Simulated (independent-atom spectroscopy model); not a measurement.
# Electron backscattering and penetration of BaIn₂Sb₄

Material: BaIn₂Sb₄, density 5.96 g/cm³ (from a DFT-relaxed cell). Monte Carlo simulation with 6000 electron tracks, free-atom Dirac elastic cross sections and the Joy-Luo stopping power; no straggling, secondaries or channelling.

Beam tilt 0° from the normal.

```csv
beam (keV),backscatter coefficient,mean exit energy / beam energy,depth holding 99 % of tracks (nm),median deposition depth (nm),radius holding 90 % of exits (nm)
2,0.39,0.72,55,16,23
5,0.40,0.74,190,56,92
15,0.40,0.74,1000,300,540
```

Run: 0.86 s of CPU time on 1 thread of Intel(R) Xeon(R) Processor @ 2.60GHz (shared host), peak memory 0.87 GiB.
